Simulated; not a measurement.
InPd:
Space group Pm-3m (No. 221); a = b = c = 3.2145 Å, α = β = γ = 90.00°

```csv
atom,site,symmetry,x,y,z
In,1a,m-3m,0.0000,0.0000,0.0000
Pd,1b,m-3m,0.5000,0.5000,0.5000
```

Relaxed with LDA.

Problem. Decompose the optical modes at the zone centre into irreducible representations, and say which are infrared and Raman allowed.

Solution. Point group m-3m: Γ_opt = T1u. Infrared: T1u. Raman: none.

Problem. Assign frequencies (DFPT, LDA (plane waves, PAW)).

Solution. T1u 150 cm⁻¹.

The LDA relaxation kept the symmetry of its start; of distortions, only those at the zone centre were tested. The run is not spin-polarised. As this level gives no gap, phonon frequencies hold no LO–TO term and depend on the k-mesh and smearing (Fermi–Dirac, 0.1 eV here).

Potentials: the later of the program's two PAW sets.
